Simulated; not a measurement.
A starting guess for TiGe:

```xyz
2
Lattice="0.0000 2.8147 2.8147 2.8147 0.0000 2.8147 2.8147 2.8147 0.0000" Properties=species:S:1:pos:R:3 pbc="T T T"
Ge     0.0000     0.0000     0.0000
Ti     2.8147     2.8147     2.8147
```

Question: What pressure does DFT-PBEsol with PAW potentials find here?

Answer: -18.7 GPa.

Question: Cell and atoms are relaxed under the start's symmetry. What changes?

Answer: The volume shrinks by 24.6 % and the energy changes by -412 meV/atom; space group Fm-3m. Structure at the end of this first relaxation, on a coarse k-mesh:
```xyz
2
Lattice="0.0000 2.5615 2.5615 2.5615 0.0000 2.5615 2.5615 2.5615 0.0000" Properties=species:S:1:pos:R:3 pbc="T T T"
Ge     0.0000     0.0000     0.0000
Ti     2.5615     2.5615     2.5615
```

A made-up cell: these elements were put on the sites of a structure type; neither database checked (COD, Materials Project) lists it. Whether it is the stable phase at ambient conditions was not checked. The cell was relaxed with PBEsol under the symmetry of its start; its stability against distortions is not shown here. No spin polarisation was allowed.

Potentials: the later of the program's two PAW sets.
